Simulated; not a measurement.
**Calculated with an electronic-structure code: CaPbI6, settings compared**

Launch command:

```bash
dft run input.yaml --threads 1 --pin off --max-ram 2560MiB --backend cpu --events-out ev --progress --plain --runs-dir out
```

input.yaml:

```yaml
crystal:
  lattice:
    - [0.0, 5.801239, 5.801239]
    - [5.801239, 0.0, 5.801239]
    - [5.801239, 5.801239, 0.0]
  atoms:
    - { symbol: I, position: [0.75, 0.25, 0.25] }
    - { symbol: I, position: [0.25, 0.75, 0.25] }
    - { symbol: I, position: [0.25, 0.75, 0.75] }
    - { symbol: I, position: [0.75, 0.25, 0.75] }
    - { symbol: I, position: [0.25, 0.25, 0.75] }
    - { symbol: I, position: [0.75, 0.75, 0.25] }
    - { symbol: Ca, position: [0.5, 0.5, 0.5] }
    - { symbol: Pb, position: [0.0, 0.0, 0.0] }
  symmetry: { tolerance: 0.0003 }
kpoints:
  mp_grid: { grid: [3, 3, 3], shift: [0, 0, 0] }
magnetization:
  spin_polarized: false
scf:
  occupations: { method: methfessel_paxton, width: 0.0481 }
hamiltonian:
  pseudopotentials: { kind: paw }
  xc: pbe
basis:
  ecutwfc: 420
output:
  forces: true
  stress: true
  eigenvalues: true
```

Origin of the cell: a known structure type with other elements, at an estimated volume, so it need not be a known compound.

Output of this run (shortened):

```
SCF iter   1: F=—  HF=-58804.176792 eV  Δρ=1.72e-3  dr2=6.40e-2  defer=9
SCF iter   2: F=—  HF=-58804.177971 eV  S|Δr|=    0.00e0  Δρ=1.78e-3  dr2=1.82e-2  defer=22
SCF iter   3: F=—  HF=-58804.173933 eV  S|Δr|=    0.00e0  Δρ=6.01e-4  dr2=1.85e-3  defer=10
SCF iter   4: F=—  HF=-58804.173723 eV  S|Δr|=    0.00e0  Δρ=3.20e-4  dr2=6.35e-4  defer=10
SCF iter   5: F=—  HF=-58804.173664 eV  S|Δr|=    0.00e0  Δρ=1.97e-4  dr2=3.41e-4  defer=10
SCF iter   6: F=—  HF=-58804.173567 eV  S|Δr|=    0.00e0  Δρ=9.16e-5  dr2=4.14e-5  defer=10
SCF iter   7: F=—  HF=-58804.173507 eV  S|Δr|=    0.00e0  Δρ=2.19e-5  dr2=3.69e-6  defer=10
SCF iter   8: F=—  HF=-58804.173506 eV  S|Δr|=    0.00e0  Δρ=7.13e-6  dr2=4.70e-7  defer=10
SCF iter   9: F=-58804.173506 eV  HF=-58804.173506 eV  S|Δr|=    0.00e0  Δρ=1.81e-6  dr2=1.33e-8
SCF 1 converged in 9 iterations: F = -58804.173506 eV  dr2 = 1.33e-8
SCF converged after 9 iterations
Stability not checked: this state was not tested for a lower state beside it, because cold or Methfessel-Paxton smearing, or corrected tetrahedra, fill the levels in a way that the test cannot read (fill_not_monotonic; […]
Free energy (F): -58804.173506 eV
Harris-Foulkes:  -58804.173506 eV  (|F-HF|=3.97e-9)
Internal energy: -58804.171835 eV  (E = F + TS)
E sigma→0 (E₀):  -58804.173088 eV
Entropy (-TS):   -0.001672 eV (-0.209 meV/atom)
Fermi energy:    2.860656 eV
--- Per-component energies (eV) ---
  E_band       = -2848.450623
  E_kinetic    = 1707.909158
  E_local      = -17863.155377  (includes V_loc(G=0)·N_el)
  E_nonlocal   = -128.511122
  E_hartree    = 8707.148757
  E_xc         = -1126.564000
  E_vxc        = -1075.510183  (∫ρ·V_xc dr)
  E_paw        = -40164.855228  (= ΣΔE_a)
  E_vpaw       = -2903.489108  (= ΣTr[D̂ρ^β])
  E_aug_tail   = 0.000006  (compensation charges beyond the density's cutoff)
  E_ewald      = -9936.144031
  E_smearing   = -0.001672  (= −TS)
  Σ components = -58804.173506   (vs F -58804.173506, Δ=0.00e0)
--- Forces (eV/Å), atoms counted from 1 ---
  atom   1  I      0.098587     0.000000    -0.000000
  atom   2  I     -0.000000     0.098587     0.000000
  atom   3  I     -0.098587    -0.000000     0.000000
  atom   4  I     -0.000000    -0.098587    -0.000000
  atom   5  I      0.000000     0.000000     0.098587
  atom   6  I     -0.000000    -0.000000    -0.098587
  atom   7  Ca     0.000000     0.000000    -0.000000
  atom   8  Pb     0.000000    -0.000000    -0.000000
  max |Σ_I F_I| component: 4.16e-17 eV/Å
--- Stress (GPa, compression-positive) ---
        4.141155       0.000000      -0.000000
        0.000000       4.141155       0.000000
        0.000000      -0.000000       4.141155
  P = ⅓ Tr σ = 4.1412 GPa (41.412 kbar)
```

The same input was run again with these changes:

1. `crystal.symmetry` { tolerance: 0.0003 } → { detect: false }; `scf.lower_state_search` default → "off"
2. `crystal.symmetry` { tolerance: 0.0003 } → { detect: false }; `scf.occupations.method` methfessel_paxton → tetrahedron; `scf.occupations.width` 0.0481 → default
3. `hamiltonian.pseudopotentials` { kind: paw } → { kind: nc }
4. `scf.convergence.dr2_threshold` default → 1.0e-05

| run | end | SCF iterations | P (GPa) | max force component (eV/Å) | moment (μB) | ΔE(σ→0) (meV/atom) |
| --- | --- | --- | --- | --- | --- | --- |
| base | converged | 9 | 4.14 | 0.099 | – | 0 |
| 1 | converged | 9 | 4.14 | 0.099 | – | 0.00 |
| 2 | converged | 9 | 4.06 | 0.057 | – | 0.57 |
| 3 | converged | 11 | 4.11 | 0.055 | – | – |
| 4 | converged | 7 | 4.14 | 0.099 | – | 0.00 |

Energies are compared only where functional, datasets, charge and starting cell are the same.

Caveats of the base run: no spin-orbit coupling, though heavy elements are present; the k mesh is coarse if the cell is a metal.

Run 2: forces and stress under tetrahedra may miss the slope of the energy.
Run 3: the cutoff lies below the datasets' advice.
Run 4: the SCF threshold is loose for forces; the exchange-correlation potential is rough where the density is thin.

Time of the base run: 17 s on 1 thread of Intel(R) Xeon(R) Platinum 8488C (Sapphire Rapids), with other jobs on the host, peak memory 0.8 GiB, from the program's own first density.
